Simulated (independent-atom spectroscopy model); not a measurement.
Simulated: specular X-ray reflectivity by Parratt recursion with Névot-Croce roughness and Henke factors; no beam divergence or background; θ is the grazing angle of incidence, not 2θ. Photon energy 8047.8 eV (λ = 1.5406 Å).

**Question.** A film of C lies on Si (density 2.33 g/cm³, roughness 0.59 nm). What thickness, density and surface roughness give this curve?

(θ (°), log₁₀ R): (0.070, 0.00), (0.090, 0.00), (0.110, 0.00), (0.130, 0.00), (0.150, 0.00), (0.170, 0.00), (0.190, 0.00), (0.210, -0.16), (0.230, -0.79), (0.250, -1.04), (0.270, -1.23), (0.290, -1.94), (0.310, -1.58), (0.330, -1.79), (0.350, -2.33), (0.370, -2.08), (0.390, -2.10), (0.410, -2.55), (0.430, -2.62), (0.450, -2.41), (0.470, -2.62), (0.490, -3.04), (0.510, -2.85), (0.530, -2.77), (0.550, -3.06), (0.570, -3.37), (0.590, -3.11), (0.610, -3.09), (0.630, -3.44), (0.650, -3.63), (0.670, -3.36), (0.690, -3.40), (0.710, -3.78), (0.730, -3.87), (0.750, -3.61), (0.770, -3.68), (0.790, -4.09), (0.810, -4.10), (0.830, -3.85), (0.850, -3.95), (0.870, -4.37), (0.890, -4.33), (0.910, -4.08), (0.930, -4.20), (0.950, -4.65), (0.970, -4.55), (0.990, -4.31), (1.010, -4.44), (1.030, -4.91), (1.050, -4.78)

**Answer.** The curve was made with thickness 54.4 nm, density 1.95 g/cm³ and roughness 0.83 nm. In a fit the fringe spacing fixes the thickness, the fringe contrast the density (the film is lighter than the substrate, whose critical angle can dominate), and the decay at high angle the roughness. Three successive clear minima on this grid, from 0.87° to 1.03°, give λ/(2Δsin θ) ≈ 55 nm without a refraction correction.
